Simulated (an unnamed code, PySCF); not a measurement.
Question: Name substances whose values fall in all of these windows: dipole moment 0.96 to 1.5 D (PBE/def2-TZVPD, PySCF); atomisation energy 490 to 710 kcal/mol (CCSD(T)/CBS(cc-pVQZ,cc-pV5Z) + [CCSDT(Q) - CCSD(T)]/cc-pVDZ + core + X2C, the unnamed code); mean static polarisability 22 to 33 bohr³ (PBE/def2-TZVPD, PySCF).

Answer: Several could match; three computed here: 

```csv
substance,dipole moment,atomisation energy,mean static polarisability,conditions
CH5N (SMILES CN),1.25 D,582.4 kcal/mol,26.8 bohr³,"gas phase, geometry PBE0-D3(BJ)/def2-TZVP; electronic, to ground-state atoms. No spin-orbit coupling"
C2H3F (SMILES C=CF),1.28 D,573.9 kcal/mol,28.7 bohr³,"gas phase, geometry B3LYP-D3(BJ)/def2-TZVP; electronic, to ground-state atoms. No spin-orbit coupling"
C2H2F2 (SMILES C=C(F)F),1.02 D,586.7 kcal/mol,29.6 bohr³,"gas phase, geometry PBE0-D3(BJ)/def2-SVP; electronic, to ground-state atoms. No spin-orbit coupling"
```

Stability and synthesis are not judged here.
